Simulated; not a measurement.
Input:

Input:
```yaml
crystal:
  lattice:
    - [0.0, 2.71203263, 2.71203263]
    - [2.71203263, 0.0, 2.71203263]
    - [2.71203263, 2.71203263, 0.0]
  atoms:
    - { symbol: Cu, position: [0.0, 0.0, 0.0] }
    - { symbol: Cl, position: [0.75, 0.75, 0.75] }
kpoints:
  mp_grid: { grid: [9, 9, 9] }
  band_path:
    path:
      - [[0.0, 0.0, 0.0], [0.5, 0.0, 0.5], [0.625, 0.25, 0.625]]  # Γ-X-U
      - [[0.375, 0.375, 0.75], [0.0, 0.0, 0.0], [0.5, 0.5, 0.5], [0.5, 0.25, 0.75], [0.5, 0.0, 0.5]]  # K-Γ-L-W-X
      - [VBM, CBM]
    npoints: 18
basis: { xc_grid: 2 }
hamiltonian:
  xc: pbe
  pseudopotentials: { kind: paw }
scf:
  n_extra_bands: 8
  convergence: { dr2_threshold: 0.0000000001 }
  occupations: { method: fixed }
checkpoint: { write: static.run }
output:
  forces: true
  stress: true
  eigenvalues: true
  cutoff_correction: 700 eV
  dos:
    e_range: [-15.0, 12.0]
    de: 0.05
    nscf_kmesh: { grid: [13, 13, 13] }
    projected: { site_lists: { cell: [Cl, Cu] } }
```

Output (shortened):

```
Pseudopotential: Cu, paw, valence charge 19
Pseudopotential: Cl, paw, valence charge 7
Functional definition: PBE
Crystal: 2 atoms, lattice volume = 39.895 Å³
Basis set: ecut = 420 eV, 749 PW (Γ), exchange–correlation on 54×54×54 points (8 copies of the dense FFT grid, shifted against one another)
Bands: 21, of which v1, the nominal top of the filled ones, is band 13 counted from 1 (12 counted from 0)
Symmetry: 24 space group operations
Space group: F-43m (ITA 216), of the structure as read, at distance tolerance 3.4e-5 Å
k-points: 35 of 729 (time reversal used)
SCF iter   1: F=—  HF=-7705.430552 eV  |F-HF|=—  |Δ(HF+E_count)|=         —  Δρ=5.47e-4  dr2=4.80e-5  ethr=1.77e-3  ⟨swp⟩=5.0  Hψ=3067  notcnv=0  defer=207
preconditioner: auto → none
SCF iter   2: F=—  HF=-7705.430783 eV  |F-HF|=—  |Δ(HF+E_count)|=   2.31e-4  Δρ=5.99e-4  dr2=8.73e-5  ethr=1.84e-7  ⟨swp⟩=3.0  Hψ=1701  notcnv=0  defer=208
SCF iter   3: F=—  HF=-7705.430787 eV  |F-HF|=—  |Δ(HF+E_count)|=   3.83e-6  Δρ=3.80e-4  dr2=3.08e-5  ethr=1.84e-7  ⟨swp⟩=2.0  Hψ=1067  notcnv=0  defer=199
SCF iter   4: F=—  HF=-7705.430805 eV  |F-HF|=—  |Δ(HF+E_count)|=   1.85e-5  Δρ=2.18e-4  dr2=9.89e-6  ethr=1.18e-7  ⟨swp⟩=2.6  Hψ=938  notcnv=0  defer=156
SCF iter   5: F=—  HF=-7705.430802 eV  |F-HF|=—  |Δ(HF+E_count)|=   3.37e-6  Δρ=1.49e-4  dr2=4.83e-6  ethr=3.81e-8  ⟨swp⟩=2.2  Hψ=763  notcnv=0  defer=112
SCF iter   6: F=—  HF=-7705.430802 eV  |F-HF|=—  |Δ(HF+E_count)|=   2.17e-8  Δρ=7.32e-5  dr2=1.18e-6  ethr=1.86e-8  ⟨swp⟩=1.9  Hψ=831  notcnv=0  defer=112
SCF iter   7: F=—  HF=-7705.430805 eV  |F-HF|=—  |Δ(HF+E_count)|=   3.47e-6  Δρ=8.25e-6  dr2=1.43e-8  ethr=4.53e-9  ⟨swp⟩=2.0  Hψ=798  notcnv=0  defer=112
SCF iter   8: F=—  HF=-7705.430805 eV  |F-HF|=—  |Δ(HF+E_count)|=  9.42e-10  Δρ=4.50e-6  dr2=4.24e-9  ethr=5.50e-11  ⟨swp⟩=1.9  Hψ=815  notcnv=0  defer=112
SCF iter  10: F=-7705.430805 eV  HF=-7705.430805 eV  |F-HF|=5.46e-12  |Δ(HF+E_count)|=  6.28e-11  Δρ=3.03e-8  dr2=2.08e-13  ethr=1.00e-12  ⟨swp⟩=9.0  Hψ=3870  notcnv=0
SCF 1 converged in 10 iterations: F = -7705.430805 eV  dr2 = 2.08e-13
NSCF: frozen V_eff on 16 k-points
NSCF: frozen V_eff on 14 k-points
NSCF: frozen V_eff on 2 k-points
NSCF: frozen V_eff on 2 k-points
NSCF: frozen V_eff on 2 k-points
NSCF: frozen V_eff on 2 k-points
NSCF: frozen V_eff on 2 k-points
NSCF: frozen V_eff on 129 k-points
NSCF: frozen V_eff on 84 k-points
SCF converged after 10 iterations
Free energy (F): -7705.430805 eV
Harris-Foulkes:  -7705.430805 eV  (|F-HF|=5.46e-12)
Internal energy: -7705.430805 eV  (E = F + TS)
E sigma→0 (E₀):  -7705.430805 eV
Estimated correction to a cutoff of 700 eV: -0.004660 eV
Fermi energy:    7.279670 eV
--- Per-component energies (eV) ---
  E_band       = -520.462970
  E_kinetic    = 461.869554
  E_local      = -5880.384578  (includes V_loc(G=0)·N_el)
  E_nonlocal   = 436.819974
  E_hartree    = 2586.642091
  E_xc         = -193.855981
  E_vxc        = -233.865920  (∫ρ·V_xc dr)
  E_paw        = -2338.161577  (= ΣΔE_a)
  E_vpaw       = -478.186575  (= ΣTr[D̂ρ^β])
  E_aug_tail   = 0.000380  (compensation charges beyond the density's cutoff)
  E_ewald      = -2778.360669
  E_smearing   =  0.000000  (= −TS)
  E_closure    =  0.000000  (closes the sum)
  Σ components = -7705.430805   (vs F -7705.430805, Δ=0.00e0)
  [band-id]    e_kinetic+e_local+e_nonlocal+2·e_hartree+e_vxc+e_vpaw+e_augmentation_tail = -520.462983   (vs E_band -520.462970, Δ=-1.21e-5)
--- Forces (eV/Å), atoms counted from 1 ---
  atom   1  Cu     0.00000000     0.00000000     0.00000000
  atom   2  Cl     0.00000000     0.00000000     0.00000000
  max |Σ_I F_I| component: 2.45e-16 eV/Å
--- Stress (GPa, compression-positive) ---
       -0.000544       0.000000       0.000000
        0.000000      -0.000544       0.000000
        0.000000       0.000000      -0.000544
  P = ⅓ Tr σ = -0.0005 GPa (-0.005 kbar)
--- Band table (eV; the first three rows and the last of 35) ---
  k-point 0: bands = ["-103.7592", "-61.1883", "-61.1883", "-61.1883", "-9.7209", "2.3735", "2.3735", "2.3735", "5.8162", "5.8162", "7.2797", "7.2797", "7.2797", "7.8062", "13.9308", "13.9308", "13.9308", "18.6871", "18.6871", "19.9439", "21.8090"]
  k-point 1: bands = ["-103.7593", "-61.1883", "-61.1883", "-61.1883", "-9.6727", "2.1314", "2.3766", "2.3766", "5.8089", "5.8089", "6.9660", "7.2227", "7.2227", "8.3582", "13.6518", "14.0905", "14.0905", "18.2844", "18.2844", "20.4197", "21.3328"]
  k-point 2: bands = ["-103.7593", "-61.1885", "-61.1883", "-61.1883", "-9.5471", "1.5906", "2.3828", "2.3828", "5.8049", "5.8049", "6.5551", "7.0743", "7.0743", "9.2530", "13.2988", "14.3816", "14.3816", "17.9684", "17.9684", "19.7440", "22.9353"]
  k-point 34: bands = ["-103.7592", "-61.1886", "-61.1885", "-61.1885", "-9.1471", "1.1931", "1.6180", "2.1946", "5.6483", "5.7415", "6.0006", "6.1927", "6.5195", "12.2428", "12.3748", "14.3133", "15.6273", "18.1475", "20.0922", "21.0694", "21.5357"]
```

Cost: very roughly 8 core-seconds on shared cores.

The PBE relaxation kept the symmetry of its start. The run is not spin-polarised.

Potentials: the later of the program's two PAW sets.

The program is a plane-wave DFT code.
